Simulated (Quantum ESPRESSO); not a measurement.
Band energies of Pb2SeS

```
Pb2SeS
1.0
    4.23999     0.00000     0.00000
    0.00000     4.23999     0.00000
    0.00000     0.00000     6.01945
S Se Pb
1 1 2
Direct
  0.00000   0.00000   0.50000
  0.50000   0.50000   0.00000
  0.00000   0.00000   0.00000
  0.50000   0.50000   0.50000
```

PBE (Quantum ESPRESSO, PseudoDojo norm-conserving, 86 Ry, no spin-orbit coupling); path ΓXMΓZRAZ,XR,MA; energies in eV from the valence-band maximum.

| k (1/Å) | point | band 21 | band 22 | band 23 | band 24 | band 25 | band 26 | band 27 | band 28 |
|---|---|---|---|---|---|---|---|---|---|
| 0.00 | Γ | -3.48 | -3.48 | -2.17 | -2.17 | -2.13 | 3.66 | 4.76 | 4.89 |
| 0.62 |  | -3.32 | -2.22 | -1.67 | -1.44 | -0.52 | 1.10 | 1.91 | 2.11 |
| 0.74 | X | -3.66 | -1.93 | -1.81 | -0.97 | -0.75 | 1.22 | 1.41 | 2.09 |
| 1.16 |  | -4.22 | -3.67 | -3.50 | -2.58 | -2.54 | 3.61 | 3.83 | 3.95 |
| 1.48 | M | -5.28 | -3.55 | -3.50 | -3.50 | -3.39 | 3.65 | 3.65 | 5.21 |
| 1.69 |  | -4.46 | -3.71 | -3.39 | -3.34 | -2.80 | 3.79 | 3.85 | 4.26 |
| 2.22 |  | -3.94 | -2.47 | -2.43 | -2.07 | -1.14 | 2.32 | 3.32 | 4.12 |
| 2.53 | Γ | -3.48 | -3.48 | -2.17 | -2.17 | -2.13 | 3.66 | 4.76 | 4.89 |
| 2.79 |  | -3.31 | -3.31 | -2.38 | -2.38 | -1.35 | 2.72 | 3.87 | 4.52 |
| 3.05 | Z | -2.90 | -2.82 | -2.82 | -1.88 | -1.77 | 2.19 | 2.47 | 4.42 |
| 3.37 |  | -2.50 | -2.47 | -2.47 | -1.40 | -1.28 | 1.65 | 1.69 | 3.28 |
| 3.79 | R | -1.78 | -1.73 | -1.67 | -0.11 | 0.00 | 0.15 | 0.28 | 1.61 |
| 3.90 |  | -2.00 | -1.86 | -1.82 | -0.39 | -0.36 | 0.38 | 0.56 | 1.75 |
| 4.43 |  | -4.50 | -4.28 | -4.23 | -1.17 | -0.89 | 1.86 | 1.87 | 4.30 |
| 4.53 | A | -4.65 | -4.36 | -4.36 | -1.17 | -0.89 | 1.93 | 1.93 | 4.37 |
| 4.88 |  | -4.03 | -2.86 | -2.78 | -1.21 | -0.98 | 1.55 | 1.59 | 3.10 |
| 5.32 |  | -3.09 | -2.25 | -2.23 | -1.40 | -1.34 | 1.82 | 1.92 | 3.17 |
| 5.58 | Z | -2.90 | -2.82 | -2.82 | -1.88 | -1.77 | 2.19 | 2.47 | 4.42 |
| 5.58 | X | -3.66 | -1.93 | -1.81 | -0.97 | -0.75 | 1.22 | 1.41 | 2.09 |
| 5.69 |  | -3.52 | -1.92 | -1.80 | -0.94 | -0.71 | 1.15 | 1.31 | 2.04 |
| 6.10 | R | -1.78 | -1.73 | -1.67 | -0.11 | 0.00 | 0.15 | 0.28 | 1.61 |
| 6.10 | M | -5.28 | -3.55 | -3.50 | -3.50 | -3.39 | 3.65 | 3.65 | 5.21 |
| 6.63 | A | -4.65 | -4.36 | -4.36 | -1.17 | -0.89 | 1.93 | 1.93 | 4.37 |

The PBE gap is direct, 0.15 eV at R.

Spin-orbit coupling is left out; with 6p states at a band edge it can lower the gap by many tenths of an eV, most of a small gap. So small a PBE gap in heavy elements may be inverted, where one-shot corrections to single bands mislead.

Geometry relaxed with PBEsol.

The structure is a Materials Project entry; no match was found in the copy of COD used, and its stability was not checked.
